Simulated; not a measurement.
Values for one crystal, relaxed and computed with DFT-PBE with PAW potentials; other levels are named.

| Quantity | Result |
|---|---|
| Volume per atom | 10.39 Å³ |
| Electronic character | metallic (no gap) |
| Formation energy from the elements (no fitted shifts) | -1.00 eV/atom |
| Density of states at the Fermi level | 0.32 states/eV per atom (mean over ±0.08 eV) |
| Pressure derivative B′ | 4.8 |
| Bulk modulus (Birch–Murnaghan fit) | 162 GPa |

**Question.** Which compound is it?
(A) GaO2, Fddd (Ga on 16f, O on 16g, O on 16d)
(B) SnO, CsCl type
(C) EuO, rock salt
(D) PbO2, rutile

**Answer.** A, GaO2, Fddd (Ga on 16f, O on 16g, O on 16d)

The first step of the workflow began from a Materials Project structure, measured or hypothetical; the Crystallography Open Database copy checked does not list it. Whether it is the stable phase at ambient conditions was not checked. The cell was relaxed with PBE under the symmetry of its start; whether a distortion lowers the energy is not shown. The final state is ferromagnetic, chosen from 2 collinear starts compared on coarse meshes (ties went to the first, and starts can fall back to one state), not a proven ground state. No Hubbard U is applied. The references are the lowest solids computed at this level, not always the standard phases (solids in place of the gases). Spin–orbit coupling is left out wherever it is not named.

Potentials: the later of the program's two PAW sets.
